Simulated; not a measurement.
The relaxed structure here is a generated cell of GePd: the first start was made by a random draw of sites in a space group, and the end was not matched to a known phase here, so it may be hypothetical.

A relaxed structure of GePd. Level of theory: r2SCAN (plane waves to 500 eV, PAW, scalar-relativistic).

```cif
data_Ge2Pd2
_chemical_formula_sum 'Ge2 Pd2'
_space_group_name_H-M_alt 'P 1'
_space_group_IT_number 1
_cell_length_a 4.63406
_cell_length_b 4.83692
_cell_length_c 5.09879
_cell_angle_alpha 90.000
_cell_angle_beta 90.000
_cell_angle_gamma 90.000
loop_
_space_group_symop_operation_xyz
  'x, y, z'
loop_
_atom_site_label
_atom_site_type_symbol
_atom_site_fract_x
_atom_site_fract_y
_atom_site_fract_z
_atom_site_occupancy
Ge1 Ge 0.00000 0.50000 0.00000 1
Ge2 Ge 0.00000 0.00000 0.00000 1
Pd1 Pd 0.50000 0.50000 0.50000 1
Pd2 Pd 0.50000 0.50000 0.00000 1
```

### Question
Find the space group and the Wyckoff positions (tolerance 0.01 Å).

### Answer
Space group Pmmm (No. 47); a = 4.634 Å, b = 4.837 Å, c = 5.099 Å, α = β = γ = 90.00°

| atom | site | symmetry | x | y | z |
|---|---|---|---|---|---|
| Ge | 1e | mmm | 0.0000 | 0.5000 | 0.0000 |
| Ge | 1a | mmm | 0.0000 | 0.0000 | 0.0000 |
| Pd | 1h | mmm | 0.5000 | 0.5000 | 0.5000 |
| Pd | 1f | mmm | 0.5000 | 0.5000 | 0.0000 |

### Question
Give the shortest distances between elements (the closest pairs, up to four, under 3.6 Å).

### Answer
Ge–Pd 2.32 Å; Ge–Ge 2.42 Å; Pd–Pd 2.55 Å.

```json
{
  "volume_per_atom": "28.57 Å³",
  "band_gap": "zero (metallic)",
  "Density of states at the Fermi level": "about 1.4 states/eV/atom (0.05 eV Fermi–Dirac broadening, 10×10×9 k-mesh)"
}
```

No spin polarisation in the result. A magnetic state may lie lower.

The run could not lose the symmetry of its start: the end is stationary, and may be a saddle point rather than a minimum.
